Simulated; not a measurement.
# Calculated ¹⁰¹Ru nuclear quadrupole resonance for Cs2RuC2NCl3O5

Cell: a diffraction structure from the COD whose atoms were relaxed with PBE, the cell held.

```cif
data_Cs2RuC2NCl3O5
_symmetry_space_group_name_H-M 'P-1'
_symmetry_Int_Tables_number 2
_cell_length_a 6.8497
_cell_length_b 7.2981
_cell_length_c 12.7495
_cell_angle_alpha 87.540
_cell_angle_beta 80.048
_cell_angle_gamma 67.762
loop_
_atom_site_label
_atom_site_type_symbol
_atom_site_symmetry_multiplicity
_atom_site_Wyckoff_symbol
_atom_site_fract_x
_atom_site_fract_y
_atom_site_fract_z
Cs1 Cs 2 i 0.3112 0.8542 0.0892
Cs3 Cs 2 i 0.5684 0.6729 0.6425
Ru Ru 2 i 0.1946 0.3065 0.7052
C7 C 2 i 0.8788 0.5816 0.8601
C9 C 2 i 0.0966 0.5857 0.8752
N N 2 i 0.1198 0.1694 0.6239
Cl13 Cl 2 i 0.2595 0.0449 0.8287
Cl15 Cl 2 i 0.5622 0.1800 0.6274
Cl17 Cl 2 i 0.1240 0.5943 0.5987
O19 O 2 i 0.0637 0.0685 0.5794
O21 O 2 i 0.8919 0.4476 0.7918
O23 O 2 i 0.2624 0.4623 0.8123
O25 O 2 i 0.1060 0.6972 0.9414
O27 O 2 i 0.7086 0.6971 0.9093
```

One atom of each set is listed.

Computed with an electronic-structure code: DFT, r2SCAN, plane waves and PAW, scalar-relativistic, 500 eV cutoff, Γ-centred 6×5×3 k-points, Fermi–Dirac smearing 0.05 eV.

¹⁰¹Ru: I = 5/2, Q = 457.0 mb (year-2017 value). Static lattice, zero field.

**Question.** Predict the zero-field ¹⁰¹Ru lines of each site.

**Answer.** For I = 5/2 and η = 0 the lines are 3|C_Q|/20 and twice that; η pulls their ratio below 2.

| site | atoms | V_zz (10²¹ V/m²) | C_Q (MHz) | η | line frequencies (MHz) |
| --- | --- | --- | --- | --- | --- |
| Ru | 2 | 4.40 | 48.6 | 0.31 | 8.03, 14.3 |

**Question.** And for 99Ru (I = 5/2, Q = 79.00 mb) on Ru?

**Answer.** C_Q scales with Q to 8.40 MHz, with lines at 1.39, 2.47 MHz.

At Ru V_zz points along its shortest bond, to N (within 10°).

The largest force is 1.0 eV/Å, so the atoms aren't at the calculated equilibrium and relaxing them would move these values. Without spin–orbit coupling (the program notes it for Ru) the gradients can shift by some per cent, and by up to a factor of two, as the program warns. With these PAW files V_zz is typically within 2 to 3 % of all-electron values, but misses above 10 % occur on Ru.

The run took 6.1 min of wall time (24 min of CPU time) and 4.9 GiB at its peak, on 4 threads of Arm Neoverse N1 (aarch64; 8 cores open to the job, memory cap 8.0 GiB, no GPU), a shared host with a load of 0.7 a core.
